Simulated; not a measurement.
Input:

Input:
```yaml
crystal:
  lattice:
    - [4.1761169898, 0.0, 0.0]
    - [-2.0880584949, 3.6166234024, 0.0]
    - [0.0, 0.0, 4.7433369541]
  atoms:
    - { symbol: Sr, position: [0.0, 0.0, 0.0] }
    - { symbol: Ga, position: [0.3333333333, 0.6666666667, 0.5] }
    - { symbol: Si, position: [0.6666666667, 0.3333333333, 0.5] }
kpoints:
  mp_grid: { grid: [11, 11, 9] }
  band_path:
    path:
      - [[0.0, 0.0, 0.0], [0.5, 0.0, 0.0], [0.3333333333, 0.3333333333, 0.0], [0.0, 0.0, 0.0], [0.0, 0.0, 0.5], [0.5, 0.0, 0.5], [0.3333333333, 0.3333333333, 0.5], [0.0, 0.0, 0.5]]  # Γ-M-K-Γ-A-L-H-A
      - [[0.5, 0.0, 0.5], [0.5, 0.0, 0.0]]  # L-M
      - [[0.3333333333, 0.3333333333, 0.5], [0.3333333333, 0.3333333333, 0.0]]  # H-K
    npoints: 12
hamiltonian:
  xc: r2scan
  pseudopotentials: { kind: paw }
scf:
  n_extra_bands: 8
  convergence: { dr2_threshold: 0.0000000001 }
  occupations: { method: gaussian, width: 0.05 }
checkpoint: { write: metal.run }
output:
  forces: true
  stress: true
  eigenvalues: true
  cutoff_correction: 700 eV
  dos:
    e_range: [-15.0, 12.0]
    de: 0.05
    nscf_kmesh: { grid: [17, 17, 13] }
    projected: { site_lists: { cell: [Ga, Si, Sr] } }
```

Output (shortened):

```
Pseudopotential: Sr, paw, valence charge 10
Pseudopotential: Ga, paw, valence charge 13
Pseudopotential: Si, paw, valence charge 4
Functional definition: r2SCAN
Crystal: 3 atoms, lattice volume = 71.641 Å³
Basis set: ecut = 500 eV, 1823 PW (Γ), exchange–correlation on 128×128×144 points (64 copies of the dense FFT grid, shifted against one another)
Bands: 22, of which v1, the nominal top of the filled ones, is band 14 counted from 1 (13 counted from 0)
Symmetry: 12 space group operations
Space group: P-6m2 (ITA 187), of the structure as read, at distance tolerance 4.2e-5 Å
k-points: 80 of 1089 (time reversal used)
SCF iter   1: F=—  HF=-7986.055168 eV  |F-HF|=—  |Δ(HF+E_count)|=         —  Δρ=6.06e-3  dr2=2.97e-2  dr2_τ=1.19e-2  ethr=1.77e-3  ⟨swp⟩=7.2  Hψ=10934  notcnv=0  defer=19
preconditioner: auto → Kerker (q_TF=auto, 2.319 Å⁻¹)
SCF iter   2: F=—  HF=-7986.110589 eV  |F-HF|=—  |Δ(HF+E_count)|=   5.54e-2  Δρ=2.61e-3  dr2=7.32e-3  dr2_τ=1.24e-4  ethr=1.10e-4  ⟨swp⟩=2.0  Hψ=3773  notcnv=0  defer=228
SCF iter   3: F=—  HF=-7986.109410 eV  |F-HF|=—  |Δ(HF+E_count)|=   1.18e-3  Δρ=1.89e-3  dr2=3.74e-3  dr2_τ=4.35e-5  ethr=2.71e-5  ⟨swp⟩=2.0  Hψ=1932  notcnv=0  defer=228
SCF iter   4: F=—  HF=-7986.108784 eV  |F-HF|=—  |Δ(HF+E_count)|=   6.26e-4  Δρ=3.69e-4  dr2=2.04e-4  dr2_τ=4.32e-6  ethr=1.38e-5  ⟨swp⟩=2.0  Hψ=1886  notcnv=0  defer=228
SCF iter   5: F=—  HF=-7986.108802 eV  |F-HF|=—  |Δ(HF+E_count)|=   1.85e-5  Δρ=1.47e-4  dr2=3.68e-5  dr2_τ=1.85e-6  ethr=7.55e-7  ⟨swp⟩=2.8  Hψ=2594  notcnv=0  defer=228
SCF iter   6: F=—  HF=-7986.108801 eV  |F-HF|=—  |Δ(HF+E_count)|=   9.18e-7  Δρ=4.13e-5  dr2=3.05e-6  dr2_τ=4.26e-8  ethr=1.36e-7  ⟨swp⟩=2.6  Hψ=2404  notcnv=0  defer=228
SCF iter   7: F=—  HF=-7986.108797 eV  |F-HF|=—  |Δ(HF+E_count)|=   4.57e-6  Δρ=1.35e-5  dr2=3.85e-7  dr2_τ=5.56e-9  ethr=1.13e-8  ⟨swp⟩=2.0  Hψ=1971  notcnv=0  defer=228
SCF iter   8: F=—  HF=-7986.108797 eV  |F-HF|=—  |Δ(HF+E_count)|=   2.34e-8  Δρ=4.20e-6  dr2=1.40e-8  dr2_τ=7.60e-10  ethr=1.43e-9  ⟨swp⟩=2.6  Hψ=2507  notcnv=0  defer=228
SCF iter  10: F=-7986.108797 eV  HF=-7986.108797 eV  |F-HF|=2.82e-11  |Δ(HF+E_count)|=  2.81e-10  Δρ=2.20e-7  dr2=3.00e-11  dr2_τ=7.05e-13  ethr=1.00e-12  ⟨swp⟩=11.8  Hψ=9183  notcnv=0
SCF 1 converged in 10 iterations: F = -7986.108797 eV  dr2 = 3.00e-11
NSCF: frozen V_eff on 111 k-points
NSCF: frozen V_eff on 231 k-points
SCF converged after 10 iterations
Free energy (F): -7986.108797 eV
Harris-Foulkes:  -7986.108797 eV  (|F-HF|=2.82e-11)
Internal energy: -7986.106391 eV  (E = F + TS)
E sigma→0 (E₀):  -7986.107594 eV
Entropy (-TS):   -0.002405 eV (-0.802 meV/atom)
Estimated correction to a cutoff of 700 eV: -0.003214 eV
Fermi energy:    8.730374 eV
--- Per-component energies (eV) ---
  E_band       = -146.166626
  E_kinetic    = 401.963858
  E_local      = -2822.381138  (includes V_loc(G=0)·N_el)
  E_nonlocal   = 650.002478
  E_hartree    = 1180.973596
  E_xc         = -278.172011
  E_vxc        = -287.906348  (∫ρ·V_xc dr)
  E_paw        = -5236.253780  (= ΣΔE_a)
  E_vpaw       = -464.313788  (= ΣTr[D̂ρ^β])
  E_aug_tail   = -0.000041  (compensation charges beyond the density's cutoff)
  E_vtau       = 14.521273  (kinetic-family band-sum trace: ∫τ·v_τ [+ j·A + Jᵃ·Aᵃ] dr)
  E_ewald      = -1881.363813
  E_core_change = -0.875539  (= ΣΔE_core)
  E_smearing   = -0.002405  (= −TS)
  E_closure    = 0.000000  (closes the sum)
  Σ components = -7986.108797   (vs F -7986.108797, Δ=0.00e0)
  [band-id]    e_kinetic+e_local+e_nonlocal+2·e_hartree+e_vxc+e_vpaw+e_augmentation_tail+e_vtau = -146.166514   (vs E_band -146.166626, Δ=1.12e-4)
--- Forces (eV/Å), atoms counted from 1 ---
  atom   1  Sr     0.00000000     0.00000000     0.00000000
  atom   2  Ga     0.00000000     0.00000000     0.00000000
  atom   3  Si     0.00000000     0.00000000     0.00000000
  max |Σ_I F_I| component: 2.13e-16 eV/Å
--- Stress (GPa, compression-positive) ---
        0.002379       0.000000       0.000000
        0.000000       0.002379       0.000000
        0.000000       0.000000       0.001909
  P = ⅓ Tr σ = 0.0022 GPa (0.022 kbar)
--- Band table (eV; the first three rows and the last of 80) ---
  k-point 0: bands = ["-28.1412", "-9.6430", "-9.4657", "-9.4657", "-6.9285", "-6.9285", "-6.9006", "-6.8333", "-6.8333", "-2.3640", "6.3995", "7.2402", "7.2402", "8.6489", "8.9918", "11.4993", "11.4993", "13.3506", "13.3506", "13.5662", "13.5662", "13.7073"]
  k-point 1: bands = ["-28.1410", "-9.6559", "-9.4651", "-9.4651", "-6.9290", "-6.9290", "-6.8998", "-6.8329", "-6.8329", "-2.3022", "5.9443", "7.2794", "7.2794", "9.0391", "9.1634", "11.2080", "11.2080", "13.2571", "13.2571", "13.8245", "13.8245", "13.9436"]
  k-point 2: bands = ["-28.1405", "-9.6882", "-9.4636", "-9.4636", "-6.9303", "-6.9303", "-6.8978", "-6.8320", "-6.8320", "-2.1388", "5.1522", "7.3848", "7.3848", "9.1695", "10.1404", "10.7336", "10.7336", "12.6380", "12.6380", "13.8731", "14.7392", "14.8259"]…
  k-point 79: bands = ["-28.1237", "-9.6525", "-9.6343", "-9.5911", "-6.9419", "-6.9001", "-6.8521", "-6.8404", "-6.8317", "0.2798", "1.2906", "4.6366", "6.8552", "7.5912", "11.8032", "12.5647", "13.7473", "13.9758", "14.4328", "14.6857", "15.1010", "15.4426"]…
```

Cost: very roughly 100 core-seconds on shared cores.

The first step of the workflow began from a Materials Project structure, measured or hypothetical; the Crystallography Open Database copy checked does not list it. With Ga and Si taken as one species the cell has the higher symmetry P6/mmm, so it may be an ordered model of a mixed-site phase. Whether it is the stable phase at ambient conditions was not checked. The r²SCAN relaxation kept the symmetry of its start; its stability against distortions is not shown here. Spin–orbit coupling is left out wherever it is not named.

Potentials: the later of the program's two PAW sets.

The program is a plane-wave DFT code.
